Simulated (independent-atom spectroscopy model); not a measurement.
# Electron backscattering and penetration of BeB₂C₂

Material: BeB₂C₂, density 2.317 g/cm³ (from a DFT-relaxed cell). Simulated by single-scattering Monte Carlo in a thick homogeneous target (6000 tracks per energy, so values carry statistical noise): Dirac partial-wave elastic cross sections of free atoms and continuous slowing down by the Joy-Luo formula, without straggling or secondary electrons. Tracks are followed down to 3 % of the beam energy or 100 eV, whichever is larger.

Beam tilt 30° from the normal.

```tsv
beam (keV)	backscatter coefficient	mean exit energy / beam energy	depth holding 99 % of tracks (nm)	median deposition depth (nm)	radius holding 90 % of exits (nm)
20	0.06	0.54	3600	1600	2700
25	0.06	0.56	5400	2300	3900
50	0.06	0.54	18000	7900	14000
```

Run: 1.7 s of CPU time on 1 thread of Intel(R) Xeon(R) Processor @ 2.60GHz (shared host), peak memory 0.87 GiB.
